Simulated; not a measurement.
The relaxed structure here is a generated cell of SiC: the first start was made by placing the elements on the sites of a structure type, and the end was not matched to a known phase here, so it may be hypothetical. Known forms of SiC include space group No. 186, 216.

The end point of a relaxation of SiC. Space group P6₃/mmc (No. 194), NiAs type. All values below come from PBEsol (plane waves to 420 eV, PAW, scalar-relativistic).

```xyz
4
Lattice="2.8519 0.0000 0.0000 -1.4260 2.4698 0.0000 0.0000 0.0000 4.7344" Properties=species:S:1:pos:R:3 pbc="T T T"
Si     0.0000     0.0000     0.0000
Si     0.0000     0.0000     2.3672
C      0.0000     1.6466     1.1836
C      1.4260     0.8233     3.5508
```

* **Volume per atom**: 8.34 Å³
* **Band gap**: zero (metallic)
* **Density of states at the Fermi level**: about 0.12 states/eV/atom (0.05 eV Fermi–Dirac broadening, 19×19×10 k-mesh)
* **Shortest distances**: C–Si 2.03 Å; Si–Si 2.37 Å; C–C 2.85 Å
* **k-mesh**: 19×19×10

No spin polarisation in the result.

The run could not lose the symmetry of its start; a randomly shaken copy of 8 atoms returns to this structure.

All atoms sit on sites fixed by symmetry, so only the cell could relax.
